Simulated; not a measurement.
A plane-wave DFT run (scalar-relativistic PAW potentials unless the input names others): input and command.

```yaml
crystal:
  lattice:
    - [6.5186172469, 0.0, 0.0]
    - [0.0, 6.4623759596, 0.0]
    - [0.0, 0.0, 3.167115973]
  atoms:
    - { symbol: Mg, position: [0.0, 0.4872450799, 0.0] }
    - { symbol: Mg, position: [0.0, -0.0150378596, 0.0] }
    - { symbol: Mg, position: [0.5, 0.49717873, 0.0] }
    - { symbol: Mg, position: [0.5, -0.0249135527, 0.0] }
    - { symbol: Pd, position: [0.2709908933, 0.2361413908, 0.5] }
    - { symbol: Pd, position: [0.2445500694, 0.7361221985, 0.5] }
    - { symbol: Pd, position: [0.7290091067, 0.2361413908, 0.5] }
    - { symbol: Pd, position: [0.7554499306, 0.7361221985, 0.5] }
    - { symbol: H, position: [0.0, 0.2360004238, 0.5] }
basis:
  ecutwfc: 420
  ecutrho_ratio: 2
kpoints:
  mp_grid: { grid: [6, 6, 10] }
hamiltonian:
  xc: pbe
scf:
  occupations: { method: gaussian, width: 0.1 }
  max_iter: 60
output:
  forces: true
  eigenvalues: true
  stress: true
```

```bash
dft run input.yaml --threads 2 --pin off --max-ram 5120MiB --backend cpu --events-out ev --progress --plain --runs-dir out
```

Abridged log:
```
Warning: basis.ecutrho_ratio = 2 (ecutrho = 840 eV) is below the records' recommended 1680 eV
settings of this run that can trade accuracy for cost: basis.ecutrho_ratio < 4. Do not mix this run's numbers with those of runs without the same settings; the input reference describes each key
Pseudopotentials: kind: paw
Pseudopotential: Mg, paw, valence charge 10, recommended cutoff 420 eV (normal)
Pseudopotential: Pd, paw, valence charge 18, recommended cutoff 420 eV (normal)
Pseudopotential: H, paw, valence charge 1, recommended cutoff 420 eV (normal)
Functional definition: PBE
Crystal: 9 atoms, lattice volume = 133.417 Å³
Basis set: ecut = 420 eV, 2611 PW (Γ), exchange–correlation on 80×80×36 points (8 copies of the dense FFT grid, shifted against one another)
Bands: 68, of which v1, the nominal top of the filled ones, is band 57 counted from 1 (56 counted from 0)
Symmetry: 4 space group operations
Space group: Pmm2 (ITA 25), of the structure as read, at distance tolerance 5.1e-5 Å
k-points: 96 of 360 (time reversal used)
Initial density: superposition of atomic densities (neutral atoms: chi_scale 0, normalization atom), corrected by the library's trained network
Initial wavefunctions: pseudopotential atomic-orbital guess
Functional: x = pbe(κ = 0.804, μ = 0.21951497), c = pbe(β = 0.06672455)
SCF iter   1: F=—  HF=-35608.189740 eV  |F-HF|=—  |Δ(HF+E_count)|=         —  Δρ=2.47e-3  dr2=8.23e-3  ethr=1.77e-3  ⟨swp⟩=5.7  Hψ=23717  notcnv=0  defer=108
SCF iter   2: F=—  HF=-35608.189839 eV  |F-HF|=—  |Δ(HF+E_count)|=   9.89e-5  Δρ=1.28e-3  dr2=2.64e-3  ethr=7.28e-6  ⟨swp⟩=1.1  Hψ=7661  notcnv=0  defer=146
SCF iter   3: F=—  HF=-35608.189612 eV  |F-HF|=—  |Δ(HF+E_count)|=   2.27e-4  Δρ=2.86e-4  dr2=3.02e-4  ethr=2.34e-6  ⟨swp⟩=2.0  Hψ=8138  notcnv=0  defer=146
SCF iter   4: F=—  HF=-35608.189549 eV  |F-HF|=—  |Δ(HF+E_count)|=   6.26e-5  Δρ=9.48e-5  dr2=2.87e-5  ethr=2.67e-7  ⟨swp⟩=2.0  Hψ=8357  notcnv=0  defer=146
SCF iter   5: F=—  HF=-35608.189536 eV  |F-HF|=—  |Δ(HF+E_count)|=   1.30e-5  Δρ=3.06e-5  dr2=2.32e-6  ethr=2.54e-8  ⟨swp⟩=2.0  Hψ=8428  notcnv=0  defer=146
SCF iter   6: F=—  HF=-35608.189536 eV  |F-HF|=—  |Δ(HF+E_count)|=   4.34e-7  Δρ=1.31e-5  dr2=3.22e-7  ethr=2.05e-9  ⟨swp⟩=2.0  Hψ=8220  notcnv=0  defer=146
SCF iter   7: F=-35608.189535 eV  HF=-35608.189535 eV  |F-HF|=3.17e-8  |Δ(HF+E_count)|=   7.44e-8  Δρ=4.43e-6  dr2=4.51e-8  ethr=8.85e-11  ⟨swp⟩=9.2  Hψ=28787  notcnv=0
SCF 1 converged in 7 iterations: F = -35608.189535 eV  dr2 = 4.51e-8
SCF converged after 7 iterations
Free energy (F): -35608.189535 eV
Harris-Foulkes:  -35608.189535 eV  (|F-HF|=3.17e-8)
Internal energy: -35608.174620 eV  (E = F + TS)
E sigma→0 (E₀):  -35608.182078 eV
Entropy (-TS):   -0.014916 eV (-1.657 meV/atom)
Fermi energy:    12.971433 eV
--- Forces (eV/Å), atoms counted from 1 ---
  atom   1  Mg     0.00000000     0.01711577     0.00000000
  atom   2  Mg     0.00000000    -0.01658261     0.00000000
  atom   3  Mg     0.00000000     0.00272031     0.00000000
  atom   4  Mg     0.00000000    -0.00269646     0.00000000
  atom   5  Pd    -0.00803830    -0.00061169     0.00000000
  atom   6  Pd    -0.00501826    -0.00014153     0.00000000
  atom   7  Pd     0.00803830    -0.00061169     0.00000000
  atom   8  Pd     0.00501826    -0.00014153     0.00000000
  atom   9  H      0.00000000     0.00095175     0.00000000
--- Stress (GPa, compression-positive) ---
        0.013887       0.000000       0.000000
        0.000000       0.160282       0.000000
        0.000000       0.000000       0.059702
  P = ⅓ Tr σ = 0.0780 GPa (0.780 kbar)
settings of this run that can trade accuracy for cost: basis.ecutrho_ratio < 4. Do not mix this run's numbers with those of runs without the same settings; the input reference describes each key
```

One setting here is unusual or wrong in general: a density cutoff too low for products of the waves, which reach up to 4 times the waves' cutoff (basis.ecutrho_ratio: not typed → 2). For this cell it did little harm to the result: the run converged in 7 SCF iterations with an energy at zero smearing 0.35 meV/atom below the reference's, pressure 0.08 GPa, largest force 0.017 eV/Å, no gap on the mesh. A reference run on usual settings, whose relaxation ended at this geometry, converged, and the end of its own relaxation has pressure 0.02 GPa, largest force 0.017 eV/Å, no gap on the mesh.

Time: 28 s on 2 threads of Intel(R) Xeon(R) CPU @ 2.60GHz (Ice Lake) (shared host), peak memory 0.83 GiB.